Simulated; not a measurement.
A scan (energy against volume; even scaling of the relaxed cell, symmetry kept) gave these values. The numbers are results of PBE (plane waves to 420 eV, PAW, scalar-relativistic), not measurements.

The bulk modulus at fixed cell shape B₀ (third-order Birch-Murnaghan fit) comes out as 128 GPa. The pressure derivative B₀′ (fit) is 4.2 and the equilibrium volume of the fit is 16.80 Å³/atom.

Of these crystals, all scanned alike, which one is it?
(A) InAgTe₂ (chalcopyrite)
(B) ZrSi₂ (C49 type, space group Cmcm)
(C) HfSiO₄ (zircon type, space group I4_1/amd)

B, ZrSi₂ (C49 type, space group Cmcm). The others have, for the bulk modulus at fixed cell shape: InAgTe2 36.6 GPa, HfSiO4 215 GPa

All were relaxed with their symmetry unable to fall. HfSiO4 is run without spin polarisation. Relaxed HfSiO4 has the space group of a phase filed in the COD or a table of measured cells, and wasn't matched to it further. Relaxed ZrSi2 has the space group of a phase filed in the COD or a table of measured cells, and wasn't matched to it further. Spin-orbit coupling is left out. ZrSi2 is run without spin polarisation. With the shape held, the modulus is that of even scaling; a crystal free to change shape is softer.

(Under strain, the slope of the energy per volume gives the stress and its curvature an elastic modulus.)
